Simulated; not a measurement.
Method: DFT PBE, scalar-relativistic, plane waves, PAW. All cells share a 420 eV cutoff and Γ-centred k meshes spaced at most about 0.3 Å⁻¹ (about 0.25 or finer for metals, 2π included). No spin polarisation.

These are static total energies at zero pressure.

Question: Order these relaxed structures of CaAs₂ by energy, lowest first, with the energy over the lowest of them.
A.

Space group Fm-3m (No. 225). a = 6.791 Å, b = 6.791 Å, c = 6.791 Å, α = 90.00°, β = 90.00°, γ = 90.00°
```csv
atom,site,symmetry,x,y,z
Ca,4a,m-3m,0.0000,0.0000,0.0000
As,8c,-43m,0.2500,0.7500,0.7500
```

B.

Space group Pmmm (No. 47). a = 3.140 Å, b = 4.332 Å, c = 5.558 Å, α = 90.00°, β = 90.00°, γ = 90.00°
| atom | site | symmetry | x | y | z |
| --- | --- | --- | --- | --- | --- |
| Ca | 1g | mmm | 0.0000 | 0.5000 | 0.5000 |
| As | 2s | mm2 | 0.5000 | 0.0000 | 0.7811 |

C.

Space group I4/mmm (No. 139). a = 4.117 Å, b = 4.117 Å, c = 8.708 Å, α = 90.00°, β = 90.00°, γ = 90.00°
```csv
atom,site,symmetry,x,y,z
Ca,2a,4/mmm,0.0000,0.0000,0.0000
As,4e,4mm,0.5000,0.5000,0.1351
```

Answer: C (0 meV/atom), B (22 meV/atom), A (319 meV/atom). Forms: C CaC2 type, I4/mmm; B Pmmm; A fluorite type, Fm-3m. Counting As atoms around Ca (those within 1.25 times the shortest such distance or 1.15 times the sum of covalent radii): C has Ca 10; B has Ca 8; A has Ca 8. C holds As–As pairs (shortest 2.35 Å); B holds As–As pairs (shortest 2.43 Å) (bonds between like non-metal atoms; other contacts aren't counted). All come from invented guesses. The lowest form computed isn't among them: it has the AlB2 type, space group P6/mmm (No. 191), 23.9 Å³/atom and lies 20 meV/atom below the best shown.

The k mesh leaves some 4 meV/atom of noise in the energy of each metallic cell. Cells relaxed within their symmetry can be saddle points. Some types were kept out of the candidates beforehand, so the set may lack a known form.
